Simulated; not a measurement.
Input file for the program:

Input:
```yaml
crystal:
  lattice:
    - [0.0, 3.2867259297, 3.2867259297]
    - [3.2867259297, 0.0, 3.2867259297]
    - [3.2867259297, 3.2867259297, 0.0]
  atoms:
    - { symbol: Sn, position: [0.5, 0.5, 0.5] }
    - { symbol: Sn, position: [0.75, 0.75, 0.75] }
kpoints:
  mp_grid: { grid: [11, 11, 11] }
  band_path:
    path:
      - [[0.0, 0.0, 0.0], [0.5, 0.0, 0.5], [0.625, 0.25, 0.625]]  # Γ-X-U
      - [[0.375, 0.375, 0.75], [0.0, 0.0, 0.0], [0.5, 0.5, 0.5], [0.5, 0.25, 0.75], [0.5, 0.0, 0.5]]  # K-Γ-L-W-X
    npoints: 18
basis: { xc_grid: 2 }
hamiltonian:
  xc: pbe
  dispersion: d3bj
  pseudopotentials: { kind: paw }
scf:
  n_extra_bands: 8
  convergence: { dr2_threshold: 0.0000000001 }
  occupations: { method: gaussian, width: 0.1 }
checkpoint: { write: metal.run }
output:
  forces: true
  stress: true
  eigenvalues: true
  cutoff_correction: 700 eV
  dos:
    e_range: [-15.0, 12.0]
    de: 0.05
    nscf_kmesh: { grid: [16, 16, 16] }
    projected: { site_lists: { cell: [Sn] } }
```

Output (shortened):

```
Pseudopotential: Sn, paw, valence charge 14
Functional definition: PBE
Crystal: 2 atoms, lattice volume = 71.010 Å³
Basis set: ecut = 420 eV, 1411 PW (Γ), exchange–correlation on 64×64×64 points (8 copies of the dense FFT grid, shifted against one another)
Bands: 22, of which v1, the nominal top of the filled ones, is band 14 counted from 1 (13 counted from 0)
Symmetry: 48 space group operations
Space group: Fd-3m (ITA 227), of the structure as read, at distance tolerance 4.1e-5 Å
k-points: 56 of 1331
SCF iter   1: F=—  HF=-12049.002874 eV  |F-HF|=—  |Δ(HF+E_count)|=         —  Δρ=8.41e-4  dr2=8.19e-4  ethr=1.77e-3  ⟨swp⟩=7.1  Hψ=6778  notcnv=0  defer=13
preconditioner: auto → none
SCF iter   2: F=—  HF=-12049.002021 eV  |F-HF|=—  |Δ(HF+E_count)|=   8.52e-4  Δρ=4.85e-4  dr2=2.63e-4  ethr=2.92e-6  ⟨swp⟩=2.1  Hψ=2469  notcnv=0  defer=21
SCF iter   3: F=—  HF=-12049.002130 eV  |F-HF|=—  |Δ(HF+E_count)|=   1.09e-4  Δρ=1.60e-4  dr2=1.57e-5  ethr=9.38e-7  ⟨swp⟩=2.0  Hψ=1839  notcnv=0  defer=21
SCF iter   4: F=—  HF=-12049.002169 eV  |F-HF|=—  |Δ(HF+E_count)|=   3.92e-5  Δρ=6.40e-5  dr2=2.73e-6  ethr=5.59e-8  ⟨swp⟩=3.0  Hψ=1850  notcnv=0  defer=21
SCF iter   5: F=—  HF=-12049.002174 eV  |F-HF|=—  |Δ(HF+E_count)|=   5.04e-6  Δρ=3.98e-6  dr2=1.23e-8  ethr=9.77e-9  ⟨swp⟩=2.0  Hψ=1841  notcnv=0  defer=21
SCF iter   6: F=—  HF=-12049.002174 eV  |F-HF|=—  |Δ(HF+E_count)|=   4.17e-8  Δρ=6.54e-7  dr2=1.78e-10  ethr=4.41e-11  ⟨swp⟩=2.7  Hψ=1453  notcnv=0  defer=21
SCF iter   7: F=-12049.002174 eV  HF=-12049.002174 eV  |F-HF|=2.36e-11  |Δ(HF+E_count)|=  5.82e-11  Δρ=2.40e-7  dr2=2.89e-11  ethr=1.00e-12  ⟨swp⟩=9.4  Hψ=6221  notcnv=0
SCF 1 converged in 7 iterations: F = -12049.002174 eV  dr2 = 2.89e-11
NSCF: frozen V_eff on 110 k-points
NSCF: frozen V_eff on 145 k-points
SCF converged after 7 iterations
Free energy (F): -12049.002174 eV
Harris-Foulkes:  -12049.002174 eV  (|F-HF|=2.36e-11)
Internal energy: -12049.000749 eV  (E = F + TS)
E sigma→0 (E₀):  -12049.001461 eV
Entropy (-TS):   -0.001426 eV (-0.713 meV/atom)
Estimated correction to a cutoff of 700 eV: -0.001829 eV
Fermi energy:    7.330137 eV
--- Per-component energies (eV) ---
  E_band       = -259.465281
  E_kinetic    = 373.950030
  E_local      = -2348.866538  (includes V_loc(G=0)·N_el)
  E_nonlocal   = -64.028618
  E_hartree    = 1342.797147
  E_xc         = -763.826900
  E_vxc        = -190.663912  (∫ρ·V_xc dr)
  E_paw        = -8275.599300  (= ΣΔE_a)
  E_vpaw       = -715.450180  (= ΣTr[D̂ρ^β])
  E_aug_tail   = -0.000001  (compensation charges beyond the density's cutoff)
  E_ewald      = -2312.837276
  E_disp       = -0.589293  (pairwise vdW)
  E_smearing   = -0.001426  (= −TS)
  E_closure    = 0.000000  (closes the sum)
  Σ components = -12049.002174   (vs F -12049.002174, Δ=0.00e0)
  [band-id]    e_kinetic+e_local+e_nonlocal+2·e_hartree+e_vxc+e_vpaw+e_augmentation_tail = -259.464926   (vs E_band -259.465281, Δ=3.55e-4)
--- Forces (eV/Å), atoms counted from 1 ---
  atom   1  Sn     0.00000000     0.00000000     0.00000000
  atom   2  Sn     0.00000000     0.00000000     0.00000000
  max |Σ_I F_I| component: 2.89e-18 eV/Å
--- Stress (GPa, compression-positive) ---
        0.000022       0.000000       0.000000
        0.000000       0.000022       0.000000
        0.000000       0.000000       0.000022
  P = ⅓ Tr σ = 0.0000 GPa (0.000 kbar)
--- Band table (eV; the first three rows and the last of 56) ---
  k-point 0: bands = ["-14.2646", "-14.2646", "-14.2646", "-14.2103", "-14.2103", "-13.9307", "-13.9307", "-13.9307", "-13.9261", "-13.9261", "-3.0033", "6.4493", "7.4344", "7.4344", "7.4344", "9.5040", "9.5040", "9.5040", "12.3435", "15.2093", "15.2093", "15.6589"]
  k-point 1: bands = ["-14.2704", "-14.2704", "-14.2627", "-14.2024", "-14.2024", "-13.9459", "-13.9459", "-13.9330", "-13.9122", "-13.9122", "-2.9263", "5.5840", "7.2793", "7.2793", "7.7993", "9.7051", "9.7051", "9.8258", "12.7562", "14.6051", "14.6051", "15.3583"]
  k-point 2: bands = ["-14.2808", "-14.2808", "-14.2576", "-14.1865", "-14.1865", "-13.9623", "-13.9623", "-13.9393", "-13.8992", "-13.8992", "-2.6995", "4.2919", "6.9603", "6.9603", "7.7871", "10.1127", "10.1127", "10.7893", "13.5312", "14.1831", "14.1831", "15.1689"]
  k-point 55: bands = ["-14.3293", "-14.3224", "-14.1564", "-14.1169", "-14.0861", "-14.0616", "-14.0518", "-14.0178", "-13.8520", "-13.8452", "-0.2762", "0.3107", "4.2765", "4.7523", "9.9753", "10.9757", "11.5797", "11.6573", "15.3951", "16.3153", "17.2793", "18.0004"]
```

Cost: around 23 core-seconds (rough) on shared cores.

This is a known low-temperature phase of the composition, computed here at zero pressure and temperature. The cell was relaxed with PBE+D3(BJ) under the symmetry of its start; its stability against distortions is not shown here. The pairwise dispersion correction was not fitted to metals. Scalar-relativistic: spin–orbit coupling is off unless named, which matters more the heavier the elements.

Potentials: the later of the program's two PAW sets.

The program is a plane-wave DFT code.
